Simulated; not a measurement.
LiHS:
Space group Ama2 (No. 40); a = 5.9765 Å, b = 5.4000 Å, c = 5.3111 Å, α = β = γ = 90.00°

```csv
atom,site,symmetry,x,y,z
Li,4a,..2,0.0000,0.0000,0.4946
S,4b,m..,0.2500,0.2647,0.2611
H,4b,m..,0.2500,0.4388,0.4473
```
(The calculation used a cell of 6 atoms; values per cell refer to that cell.)

Relaxed at zero pressure with DFT-LDA with PAW potentials.

Question: The volume is lowered by 6 % and shape and atoms relax at that volume. What pressure results, and how do the axes share the change?

Answer: 1.8 GPa; a -1.6 %, b 0.7 %, c -5.1 %; the energy rises by 4 meV/atom.

Question: The gap sampled on the k-mesh is 3.04 eV before. And after?

Answer: 3.05 eV.

Question: Give the new structure.

Answer: 
Space group Ama2 (No. 40); a = 5.881 Å, b = 5.438 Å, c = 5.038 Å, α = β = γ = 90.00°

| atom | site | symmetry | x | y | z |
|---|---|---|---|---|---|
| Li | 4a | ..2 | 0.0000 | 0.0000 | 0.4847 |
| S | 4b | m.. | 0.2500 | 0.2662 | 0.2536 |
| H | 4b | m.. | 0.2500 | 0.4237 | 0.4647 |

The phase is kept; no other phase was compared at this pressure.

The workflow started from an entry of the Crystallography Open Database (COD), which files this formula under 3 space groups. Its standing as an ambient phase is unchecked. The cell was relaxed with LDA under the symmetry of its start. At this level the phase is dynamically unstable (imaginary phonons).

Potentials: the later of the program's two PAW sets.
